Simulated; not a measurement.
AlGa$_{3}$N$_{4}$:
```
CELL_PARAMETERS angstrom
      4.42702     0.00000     0.00000
      0.00000     4.42702     0.00000
      0.00000     0.00000     4.42702
ATOMIC_POSITIONS crystal
  Al 0.00000 0.00000 0.00000
  Ga 0.50000 0.50000 0.00000
  Ga 0.00000 0.50000 0.50000
  Ga 0.50000 0.00000 0.50000
  N  0.75481 0.75481 0.24519
  N  0.75481 0.24519 0.75481
  N  0.24519 0.24519 0.24519
  N  0.24519 0.75481 0.75481
```

Cartesian axes are those of the cell as given.

### Question
Give the high-frequency dielectric tensor and the Born effective charge tensors of the independent atoms from DFPT, DFT-LDA with PAW potentials.

### Answer

ε∞:
```
5.39  0.00  0.00
0.00  5.39  0.00
0.00  0.00  5.39
```
Z* of atom 1 (Al), rows: field, columns: displacement, in e:
```
2.57  0.00  0.00
0.00  2.57  0.00
0.00  0.00  2.57
```
Z* of atom 2 (Ga), rows: field, columns: displacement, in e:
```
2.57  0.00  0.00
0.00  2.57  0.00
0.00  0.00  2.68
```
Z* of atom 5 (N), rows: field, columns: displacement, in e:
```
-2.60   0.06  -0.06
 0.06  -2.60  -0.06
-0.06  -0.06  -2.60
```

Space group P-43m. The workflow started from a Materials Project entry (that database holds measured and hypothetical structures alike); the Crystallography Open Database copy checked does not list it. With Al and Ga taken as one species the cell has the higher symmetry F-43m, so it may be an ordered model of a mixed-site phase. Its standing as an ambient phase is unchecked. Symmetry was held in the LDA relaxation; phonons on a q-mesh show no instability. Spin–orbit coupling is left out wherever it is not named.

Potentials: the later of the program's two PAW sets.
